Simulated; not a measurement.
TiNi:
```yaml
crystal:
  lattice:
    - [1.44044, -4.64584, 0.00000]
    - [1.44044, 4.64584, 0.00000]
    - [0.00000, 0.00000, 3.96960]
  atoms:
    - { symbol: Ti, position: [0.85692, 0.14308, 0.75000] }
    - { symbol: Ti, position: [0.14308, 0.85692, 0.25000] }
    - { symbol: Ni, position: [0.58492, 0.41508, 0.75000] }
    - { symbol: Ni, position: [0.41508, 0.58492, 0.25000] }
```

Relaxed with PBEsol. Special points in fractions of this cell's reciprocal vectors: Γ (0.000, 0.000, 0.000); Y (-0.500, 0.500, 0.000); C0 (-0.274, 0.726, 0.000); Σ0 (0.274, 0.274, 0.000); Z (0.000, 0.000, 0.500); A0 (0.274, 0.274, 0.500); E0 (-0.274, 0.726, 0.500); T (-0.500, 0.500, 0.500); S (0.000, 0.500, 0.000); R (0.000, 0.500, 0.500).

### Question
List the band energies nearest the Fermi level at these points for the unnamed program at the PBEsol level (PAW).

### Answer
In eV from the Fermi level; about four levels below and three above (degenerate sets whole), none deeper than 8.9 eV; points with the same levels are listed once.

```json
[
 {"k": "Γ", "below": "-1.93 -1.73 -1.70 -0.65", "above": "0.13 0.49 0.56"},
 {"k": "Y", "below": "-2.00 -1.84 -1.82 -0.79", "above": "0.05 0.11 0.75"},
 {"k": "C0", "below": "-1.62 -1.41 -0.99 -0.41", "above": "0.42 0.52 0.82"},
 {"k": "Z", "below": "-1.67 -1.67 -0.77 -0.77", "above": "0.46 0.46 1.22 1.22"},
 {"k": "A0", "below": "-1.03 -1.03 -0.51 -0.51", "above": "0.49 0.49 0.79 0.79"},
 {"k": "T", "below": "-1.75 -1.75 -1.26 -1.26", "above": "0.37 0.37 1.44 1.44"},
 {"k": "S", "below": "-1.37 -1.36 -1.03 -0.51", "above": "0.34 0.66 0.72"},
 {"k": "R", "below": "-0.86 -0.86 -0.34 -0.34", "above": "0.04 0.04 0.68 0.68"}
]
```

Space group Cmcm. The start of the workflow was typed in or built on a structure type; neither database checked (COD, Materials Project) lists it. COD files the formula under space group No. 11, 147, so this cell is another polymorph or a model. Its standing as an ambient phase is unchecked. The PBEsol relaxation kept the symmetry of its start; whether a distortion lowers the energy is not shown. The workflow began spin-polarised and lost its moments.

Potentials: the earlier of the program's two PAW sets. The files were generated under PBE; for other functionals the program regenerates the frozen cores, and for LDA and PBEsol the local potential too.
